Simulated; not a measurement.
Data sheet: P₃RuO₉ (DFT)

P3RuO9:
```xyz
26
Lattice="-5.0495 0.0000 0.0000 0.3884 1.6025 -10.2672 0.2292 -7.0383 0.0000" Properties=species:S:1:pos:R:3 pbc="T T T"
P     -2.0579     0.9703    -8.4296
P     -2.3741    -6.4062    -1.8376
P     -3.3712    -3.6483    -7.8910
P     -1.0608    -1.7876    -2.3762
P     -2.2444    -4.0968    -3.6797
P     -2.1876    -1.3391    -6.5875
Ru     0.0000     0.0000     0.0000
Ru     0.3088    -2.7179    -5.1336
O     -2.0924    -4.5979    -7.8849
O     -2.3396    -0.8379    -2.3822
O     -4.0801    -3.7440    -9.2070
O     -0.3518    -1.6919    -1.0601
O     -2.9728     0.6252    -9.5528
O     -1.4592    -6.0610    -0.7144
O     -3.7260    -3.8937    -3.8303
O     -0.7060    -1.5421    -6.4369
O     -1.3773    -3.9036    -4.8749
O     -3.0547    -1.5322    -5.3923
O     -3.8496    -6.2532    -1.5983
O     -0.5823     0.8173    -8.6689
O     -1.7246    -3.2248    -2.4349
O     -2.7074    -2.2111    -7.8323
O     -2.0130    -5.5644    -3.1401
O     -2.4189     0.1286    -7.1271
O     -0.2542    -1.5119    -3.6087
O     -4.1777    -3.9239    -6.6585
```
The run is spin-polarised; directions of the spins, atom by atom: 0 0 0 0 0 0 ↑ ↓ 0 0 0 0 0 0 0 0 0 0 0 0 0 0 0 0 0 0.

Space group P-1 (No. 2); conventional cell a = 5.050 Å, b = 7.042 Å, c = 10.399 Å, α = 98.79°, β = 92.14°, γ = 91.86°.

Method: the unnamed program at the r²SCAN level (PAW). Geometry: relaxed at this level of theory. Other levels are named where they apply.

### Cell and energy

```yaml
volume_per_atom: 14.03 Å³
density: 3.08 g/cm³
Formation energy from the elements (no fitted shifts): -1.98 eV/atom
```

### Electronic structure

```yaml
band_gap: 0.85 eV (indirect)
valence_band_maximum: at R2 (k = 0.500, 0.500, 0.500 in fractions of the reciprocal vectors)
conduction_band_minimum: at Γ
smallest_direct_gap_on_the_standard_path: 0.89 eV
```

### Magnetism

```yaml
magnetic_order: antiferromagnetic
net_moment: 0.00 μB per atom
```

The first step of the workflow began from a Materials Project structure, measured or hypothetical; the Crystallography Open Database copy checked does not list it. Whether it is the stable phase at ambient conditions was not checked. The cell was relaxed with r²SCAN under the symmetry of its start (P-1), which the spin order keeps; its stability against distortions is not shown here. Spin order of the final state: antiferromagnetic, chosen from 3 collinear starts compared on coarse meshes (ties went to the first, and starts can fall back to one state), not a proven ground state. Other orbital occupations within this spin state were not tried. No Hubbard U is applied. The references are the lowest solids computed at this level, not always the standard phases (solids in place of the gases). Scalar-relativistic: spin–orbit coupling is off unless named, which matters more the heavier the elements.

Potentials: the later of the program's two PAW sets.
